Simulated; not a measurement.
Input and command of a calculation (plane waves; scalar-relativistic PAW potentials unless the input names others):

```yaml
crystal:
  lattice:
    - [18.9, 0.0, 0.0]
    - [0.0, 9.8, 0.0]
    - [0.0, 0.0, 7.2896992455]
  atoms:
    - { symbol: Cd, position: [0.6137608649, 0.4349830584, 0.319507145] }
    - { symbol: Cd, position: [0.4467276082, 0.6376792592, 0.3233976191] }
    - { symbol: Cd, position: [0.5532723918, 0.6376792592, 0.8233976191] }
    - { symbol: Cd, position: [0.3862391351, 0.4349830584, 0.819507145] }
    - { symbol: Te, position: [0.5780491448, 0.6929958382, 0.1870966881] }
    - { symbol: Te, position: [0.6740681347, 0.5503728668, 0.6396387526] }
    - { symbol: Te, position: [0.3259318653, 0.5503728668, 0.1396387526] }
    - { symbol: Te, position: [0.4219508552, 0.6929958382, 0.6870966881] }
    - { symbol: H, position: [0.6082311396, 0.27058274, 0.2503435132] }
    - { symbol: H, position: [0.3917688604, 0.27058274, 0.7503435132] }
    - { symbol: H, position: [0.6801597486, 0.4141063065, 0.7775658659] }
    - { symbol: H, position: [0.3198402514, 0.4141063065, 0.2775658659] }
basis:
  ecutwfc: 420
kpoints:
  mp_grid: { grid: [1, 1, 4] }
hamiltonian:
  xc: pbesol
  hubbard: { sites: [{ species: Cd, l: p, u_eff: 20.0 }] }
scf:
  occupations: { method: gaussian, width: 0.05 }
  max_iter: 75
output:
  forces: true
  eigenvalues: true
  stress: true
```

```bash
dft run input.yaml --threads 4 --pin off --max-ram 11264MiB --backend cpu --events-out ev --progress --plain --runs-dir out
```

Abridged log:
```
Basis set: ecut = 420 eV, 26431 PW (Γ), exchange–correlation on 256×144×100 points (8 copies of the dense FFT grid, shifted against one another)
Bands: 89, of which v1, the nominal top of the filled ones, is band 74 counted from 1 (73 counted from 0)
Symmetry: 2 space group operations
k-points: 3 of 4 (time reversal used)
SCF iter   1: F=—  HF=-60385.936654 eV  |F-HF|=—  |Δ(HF+E_count)|=         —  Δρ=2.28e-2  dr2=1.51e1  ethr=3.10e-3  ⟨swp⟩=8.3  Hψ=1208  notcnv=0  defer=1
SCF iter   2: F=—  HF=-60381.501719 eV  |F-HF|=—  |Δ(HF+E_count)|=    4.43e0  Δρ=8.56e-3  dr2=1.23e0  ethr=3.10e-3  ⟨swp⟩=4.0  Hψ=496  notcnv=0  defer=27
SCF iter   3: F=—  HF=-60381.407941 eV  |F-HF|=—  |Δ(HF+E_count)|=   9.38e-2  Δρ=2.75e-3  dr2=1.34e-1  ethr=8.29e-4  ⟨swp⟩=4.0  Hψ=555  notcnv=0  defer=27
SCF iter   4: F=—  HF=-60381.479834 eV  |F-HF|=—  |Δ(HF+E_count)|=   7.19e-2  Δρ=8.68e-4  dr2=1.45e-2  ethr=9.05e-5  ⟨swp⟩=4.0  Hψ=593  notcnv=0  defer=27
SCF iter   5: F=—  HF=-60381.497357 eV  |F-HF|=—  |Δ(HF+E_count)|=   1.75e-2  Δρ=3.76e-4  dr2=2.78e-3  ethr=9.81e-6  ⟨swp⟩=3.0  Hψ=377  notcnv=0  defer=27
SCF iter   6: F=—  HF=-60381.497627 eV  |F-HF|=—  |Δ(HF+E_count)|=   2.70e-4  Δρ=1.05e-4  dr2=3.89e-4  ethr=1.88e-6  ⟨swp⟩=2.0  Hψ=354  notcnv=0  defer=27
SCF iter   7: F=—  HF=-60381.497633 eV  |F-HF|=—  |Δ(HF+E_count)|=   5.64e-6  Δρ=2.71e-5  dr2=1.65e-5  ethr=2.63e-7  ⟨swp⟩=2.0  Hψ=349  notcnv=0  defer=27
SCF iter   8: F=—  HF=-60381.497378 eV  |F-HF|=—  |Δ(HF+E_count)|=   2.55e-4  Δρ=1.18e-5  dr2=4.06e-6  ethr=1.12e-8  ⟨swp⟩=2.0  Hψ=381  notcnv=0  defer=27
SCF iter   9: F=—  HF=-60381.497379 eV  |F-HF|=—  |Δ(HF+E_count)|=   7.61e-7  Δρ=2.90e-6  dr2=1.37e-7  ethr=2.74e-9  ⟨swp⟩=2.0  Hψ=354  notcnv=0  defer=27
SCF iter  10: F=-60381.497379 eV  HF=-60381.497379 eV  |F-HF|=1.43e-8  |Δ(HF+E_count)|=   1.98e-7  Δρ=7.87e-7  dr2=9.05e-9  ethr=6.76e-11  ⟨swp⟩=18.7  Hψ=1531  notcnv=0
SCF 1 converged in 10 iterations: F = -60381.497379 eV  dr2 = 9.05e-9
SCF converged after 10 iterations
Free energy (F): -60381.497379 eV
Harris-Foulkes:  -60381.497379 eV  (|F-HF|=1.43e-8)
Internal energy: -60381.497379 eV  (E = F + TS)
E sigma→0 (E₀):  -60381.497379 eV
Fermi energy:    -1.099028 eV
--- Forces (eV/Å), atoms counted from 1 ---
  atom   1  Cd     0.51057498    -2.17508301    -0.91502262
  atom   2  Cd    -0.34746070     0.71612035    -0.21009047
  atom   3  Cd     0.34746070     0.71612035    -0.21009047
  atom   4  Cd    -0.51057498    -2.17508301    -0.91502262
  atom   5  Te     0.76574366     0.85197478     0.64174998
  atom   6  Te     1.42659209     0.03279215     0.51625533
  atom   7  Te    -1.42659209     0.03279215     0.51625533
  atom   8  Te    -0.76574366     0.85197478     0.64174998
  atom   9  H     -0.04750907     0.36948060     0.19010112
  atom  10  H      0.04750907     0.36948060     0.19010112
  atom  11  H     -0.05445791     0.20472801    -0.22301623
  atom  12  H      0.05445791     0.20472801    -0.22301623
--- Stress (GPa, compression-positive) ---
        1.656255       0.000000       0.000000
        0.000000       0.801444       0.333353
        0.000000       0.333353       2.185505
  P = ⅓ Tr σ = 1.5477 GPa (15.477 kbar)
Occupation matrices written to <dir>
```

**Question.** What should be changed?

**Answer.** The fault is an enormous or negative U (hamiltonian.hubbard: not typed → {"sites": [{"species": "Cd", "l": "p", "u_eff": 20.0}]}, the first being the value of the sound run). Setting it back cures it. The run converged all the same, with an energy at zero smearing 1.8 eV/atom above the reference's (the Hamiltonian itself differs), pressure 1.55 GPa (averaged over a cell that holds vacuum), largest force 2.414 eV/Å, gap on the mesh 2.37 eV, so convergence alone doesn't show that an input is right. A reference run on usual settings, whose relaxation ended at this geometry, converged, and the end of its own relaxation has pressure -0.03 GPa (averaged over a cell that holds vacuum), largest force 0.012 eV/Å, gap on the mesh 2.85 eV.

Time: 6.5 s on 4 threads of Intel(R) Xeon(R) 6975P-C (Granite Rapids) (shared host), peak memory 2 GiB.